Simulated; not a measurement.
Hf2TiB2 and its competing phases

Computed with DFT PBE, scalar-relativistic, plane waves, PAW. Settings: cutoff 420 eV, Γ-centred meshes spaced at most about 0.3 Å⁻¹, and about 0.25 Å⁻¹ or finer for metals (2π included), Gaussian smearing. No spin polarisation.

Formation energies are uncorrected and refer to the elements' standard structures at the same level.

Temperature and zero-point effects are left out. These runs have no spin–orbit coupling, which can matter for Hf.

The competitors are the elements and 11 reference phases of this chemical system (from databases or known types, among them HfB, HfB12, HfB2, HfB3, HfTi, HfTiB4, Ti2B, Ti3B), relaxed at the same level; other known phases may be missing.

The candidate was reached from: YbMn2As2 type (P-3m1).

```yaml
crystal:
  lattice:
    - [3.36654, 0.00000, 0.00000]
    - [-1.68327, 2.91551, 0.00000]
    - [0.00000, 0.00000, 7.78263]
  atoms:
    - { symbol: Hf, position: [0.33333, 0.66667, 0.67254] }
    - { symbol: Hf, position: [0.66667, 0.33333, 0.32746] }
    - { symbol: Ti, position: [0.00000, 0.00000, 0.00000] }
    - { symbol: B, position: [0.33333, 0.66667, 0.16425] }
    - { symbol: B, position: [0.66667, 0.33333, 0.83575] }
```

Problem. Into what would it decompose?

Solution. Its formation energy is -0.319 eV/atom. The lowest competing mixture at this composition is this:

```
phase       space group             source  share of atoms  ΔE_f (eV/atom)
   Hf                 -            element          0.3333         -0.0012
 HfB2  P6/mmm (No. 191)                COD          0.2000          -1.008
Ti3B4     Immm (No. 71)  Materials Project          0.4667          -0.942
```

The lowest database cell of Hf (-0.0012) lies slightly below the reference, hence the non-zero entry.

The mixture lies at -0.642 eV/atom, and the candidate lies 0.32 eV/atom above it. The candidate matches no cell in the subsets of the Crystallography Open Database and the Materials Project at hand. A phase this far over the hull is unlikely to be made.
